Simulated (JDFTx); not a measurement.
An input for JDFTx (a modified build) (YSi(111), CANDLE, water, 1 M NaF; bohr, hartree) and the course of its log:

```
lattice \
  10.7750873101 3.0448987727 0.0000000000 \
  0.0000000000 10.4321702187 0.0000000000 \
  0.0000000000 0.0000000000 47.0541805032
coords-type Lattice
ion Si 0.7633068139 0.1806279572 -0.1480988971 0
ion Si 0.5583528479 0.0051511091 -0.0747208380 0
ion Si 0.9079883789 0.6858247271 -0.0360620440 0
ion Si 0.6946307329 0.5228999001 0.0360620440 0
ion Si 0.0442662639 0.2035735181 0.0747208380 0
ion Si 0.8393122980 0.0280966701 0.1480988971 0
ion Y 0.2964171273 0.0732150333 -0.1729946159 0
ion Y 0.8803218636 0.6515795456 -0.1508761938 0
ion Y 0.4370059009 0.5388617331 -0.0675077650 0
ion Y 0.0293353254 0.1521141036 -0.0432751170 0
ion Y 0.5732837864 0.0566105236 0.0432751170 0
ion Y 0.1656132109 0.6698628941 0.0675077650 0
ion Y 0.7222972483 0.5571450817 0.1508761938 0
ion Y 0.3062019846 0.1355095940 0.1729946159 0
ion-species pseudo/si_pbe_v1.upf
ion-species pseudo/y_pbe_v1.4.upf
elec-cutoff 20 100
elec-ex-corr gga-PBE
coulomb-interaction Slab 001
coulomb-truncation-embed 0 0 0
kpoint-folding 4 4 1
elec-smearing Fermi 0.01
elec-n-bands 76
target-mu -0.069456
electronic-scf nIterations 100 energyDiffThreshold 1e-07
fluid LinearPCM
pcm-variant CANDLE
fluid-solvent H2O
fluid-cation Na+ 1
fluid-anion F- 1
fluid-minimize nIterations 400 knormThreshold 1e-12
wavefunction read f0.wfns
elec-initial-eigenvals f0.eigenvals
elec-initial-fillings read f0.fillings
fluid-initial-state f0.fluidState
dump-name f0_u0.$VAR
dump End State Ecomponents EigStats BandEigs Forces ElecDensity IonicPositions Fillings Kpoints Dtot FluidDebug BoundCharge FluidDensity
```

```
[one cycle in 5 is shown, and the last three; fluid-solver lines are left out]
	FillingsUpdate:  mu: -0.069456000  nElectrons: 115.899967
SCF: Cycle:  0   G: -323.876684313526710   dG: +6.274e-01   |Residual|: 8.783e-02   |deigs|: 3.219e-06
	FillingsUpdate:  mu: -0.069456000  nElectrons: 117.603286
SCF: Cycle:  5   G: -322.969441604356291   dG: -1.053e+00   |Residual|: 1.280e-01   |deigs|: 4.859e-03
	FillingsUpdate:  mu: -0.069456000  nElectrons: 115.179974
SCF: Cycle: 10   G: -324.093092014162835   dG: -1.652e-01   |Residual|: 7.436e-02   |deigs|: 1.604e-03
	FillingsUpdate:  mu: -0.069456000  nElectrons: 113.118324
SCF: Cycle: 15   G: -324.470746129487907   dG: +9.353e-03   |Residual|: 2.877e-02   |deigs|: 6.228e-04
	FillingsUpdate:  mu: -0.069456000  nElectrons: 111.631209
SCF: Cycle: 20   G: -324.493544622763295   dG: +6.545e-03   |Residual|: 7.487e-03   |deigs|: 4.210e-04
	FillingsUpdate:  mu: -0.069456000  nElectrons: 112.007148
SCF: Cycle: 25   G: -324.497584318869315   dG: +2.063e-03   |Residual|: 6.399e-03   |deigs|: 2.999e-04
	FillingsUpdate:  mu: -0.069456000  nElectrons: 111.915365
SCF: Cycle: 30   G: -324.495061045051898   dG: +1.554e-03   |Residual|: 6.605e-03   |deigs|: 5.382e-04
	FillingsUpdate:  mu: -0.069456000  nElectrons: 111.963130
SCF: Cycle: 35   G: -324.495589650097486   dG: +8.009e-04   |Residual|: 6.751e-03   |deigs|: 1.354e-04
	FillingsUpdate:  mu: -0.069456000  nElectrons: 111.618123
SCF: Cycle: 40   G: -324.497637304865179   dG: +1.464e-03   |Residual|: 4.878e-03   |deigs|: 2.243e-03
	FillingsUpdate:  mu: -0.069456000  nElectrons: 111.461233
SCF: Cycle: 45   G: -324.482791750239869   dG: +6.194e-03   |Residual|: 1.259e-02   |deigs|: 9.501e-04
	FillingsUpdate:  mu: -0.069456000  nElectrons: 112.190442
SCF: Cycle: 50   G: -324.501814348905498   dG: -4.935e-04   |Residual|: 9.373e-03   |deigs|: 5.871e-04
	FillingsUpdate:  mu: -0.069456000  nElectrons: 112.532982
SCF: Cycle: 55   G: -324.471553602098481   dG: -1.619e-01   |Residual|: 2.076e-02   |deigs|: 4.112e-03
	FillingsUpdate:  mu: -0.069456000  nElectrons: 111.316823
SCF: Cycle: 60   G: -324.479645841635431   dG: +1.862e-02   |Residual|: 1.138e-02   |deigs|: 2.008e-03
	FillingsUpdate:  mu: -0.069456000  nElectrons: 114.536429
SCF: Cycle: 65   G: -324.264199992935744   dG: -5.706e+00   |Residual|: 5.298e-02   |deigs|: 2.477e-02
	FillingsUpdate:  mu: -0.069456000  nElectrons: 111.743791
SCF: Cycle: 70   G: -324.484393306344259   dG: -3.847e-03   |Residual|: 9.713e-03   |deigs|: 5.944e-04
	FillingsUpdate:  mu: -0.069456000  nElectrons: 111.832214
SCF: Cycle: 75   G: -324.491851716747476   dG: +3.368e-03   |Residual|: 7.266e-03   |deigs|: 4.086e-04
	FillingsUpdate:  mu: -0.069456000  nElectrons: 111.486753
SCF: Cycle: 80   G: -324.496960569217833   dG: -1.352e-03   |Residual|: 6.421e-03   |deigs|: 5.398e-04
	FillingsUpdate:  mu: -0.069456000  nElectrons: 111.525460
SCF: Cycle: 85   G: -324.496687725178276   dG: +2.692e-06   |Residual|: 6.509e-03   |deigs|: 4.057e-04
	FillingsUpdate:  mu: -0.069456000  nElectrons: 110.330867
SCF: Cycle: 90   G: -324.282131517686992   dG: +1.980e-01   |Residual|: 3.376e-02   |deigs|: 3.474e-03
	FillingsUpdate:  mu: -0.069456000  nElectrons: 111.540451
SCF: Cycle: 95   G: -324.482911418580443   dG: +1.129e-02   |Residual|: 1.540e-02   |deigs|: 4.645e-04
	FillingsUpdate:  mu: -0.069456000  nElectrons: 109.490063
SCF: Cycle: 97   G: -324.180197489360637   dG: +3.144e-01   |Residual|: 4.487e-02   |deigs|: 7.858e-03
	FillingsUpdate:  mu: -0.069456000  nElectrons: 110.770379
SCF: Cycle: 98   G: -324.376580768794952   dG: -1.964e-01   |Residual|: 2.638e-02   |deigs|: 5.696e-03
	FillingsUpdate:  mu: -0.069456000  nElectrons: 113.203142
SCF: Cycle: 99   G: -324.472993257250835   dG: -9.641e-02   |Residual|: 2.588e-02   |deigs|: 6.945e-03
SCF: None of the convergence criteria satisfied after 100 iterations.
IonicMinimize: Iter:   0  G: -324.472993257250835  |grad|_K:  0.000e+00
IonicMinimize: Converged (|grad|_K<1.000000e-04).
```

This run gave no converged result. The electronic loop ended without meeting its threshold, so the last energy, electron count and forces aren't results.
